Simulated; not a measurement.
ZrBi in the CsCl-type structure

Level of theory: DFT, PBE, scalar-relativistic, no spin polarisation; plane waves to 420 eV with PAW datasets, Γ-centred 10×10×10 mesh, 0.05 eV Gaussian smearing. The datasets are the program's generated set soft_2.

```
CELL_PARAMETERS angstrom
3.65798 0.00000 0.00000
0.00000 3.65798 0.00000
0.00000 0.00000 3.65798
ATOMIC_POSITIONS crystal
Zr 0.00000 0.00000 0.00000
Bi 0.50000 0.50000 0.50000
```

This is a trial structure; measured cells of the compound in the Crystallography Open Database are in space group Cmcm.

The run above is the reference. The same cell was run again with other input settings; several of them aren't fit for production, so the rows show the settings' effect and aren't properties of the material.

```tsv
keys changed	outcome	ΔE (meV/atom)	P (GPa)	gap on the mesh (eV)	cell moment (μB)	largest force component (eV/Å)	SCF iterations	rough core-seconds	new warnings
none (reference)	converged	0.0	0.0	metal	–	0.000	–	–	–
kpoints.mp_grid.shift: [0.5, 0.5, 0.5]	converged	-0.7	0.1	metal	–	0.000	6	2	–
kpoints.mp_grid.grid: [10, 10, 10] → [5, 5, 5]; scf.occupations.method: "gaussian" → "cold"; scf.occupations.width: 0.05 → 0.005	converged	23.5	0.3	metal	–	0.000	7	1.3	–
hamiltonian.hubbard: {"sites": [{"species": "Zr", "l": "d", "u_eff": 5.0}], "double_counting": "amf"}; scf.lower_state_search: "off"; hamiltonian.pseudopotentials: {"kind": "paw", "source": "jth"}	converged	–	0.5	metal	–	0.000	8	5	cutoff below recommended; filled band counts differ across k points; radial quadrature taken
scf.occupations.width: 0.05 → null; scf.occupations.method: "gaussian" → "tetrahedron"	converged	-1.4	-0.2	metal	–	0.000	6	3	band table not solved further; tetrahedron derivatives may miss energy slope
basis.ecutwfc: 420 → "250 eV"	converged	614.8	-0.2	metal	–	0.000	6	1.5	cutoff below recommended
kpoints.mp_grid.grid: [10, 10, 10] → [8, 8, 8]	converged	4.7	-0.3	metal	–	0.000	6	1.9	–
scf.initial_density.chi_scale: 0.3	converged	0.0	0.0	metal	–	0.000	8	4	–
scf.initial_density.chi_scale: 0.1; accuracy: "medium"	converged	0.0	0.0	metal	–	0.000	7	3	–
```

ΔE is the energy with the smearing extrapolated to zero. It is left out where the change alters the Hamiltonian or the spin treatment. The varied runs start from atomic densities (corrected by the program's trained start where that serves), with the default search for lower states unless a row changes it.

Q: What happens with these changes: hamiltonian.hubbard: {"sites": [{"species": "Zr", "l": "d", "u_eff": 6.0}], "double_counting": "fll"}; scf.lower_state_search: "standard"?

A: outcome converged, P (GPa) 6.3, gap on the mesh (eV) metal, largest force component (eV/Å) 0.000, SCF iterations 8, rough core-seconds 5, new warnings filled band counts differ across k points.

Changing scf.initial_density.chi_scale only steers the path to self-consistency, so the energy stays within 0.5 meV/atom.

Other pseudopotential files need their own cutoff; where it is too low, pressure and moments show the cutoff and not the files.

Of the reference: For elements this heavy, spin–orbit coupling would shift levels and gaps; it isn't included here.

Hardware used for the timed runs behind this: 2 threads of Arm Neoverse V1. The hosts were shared, and the program was a development build.
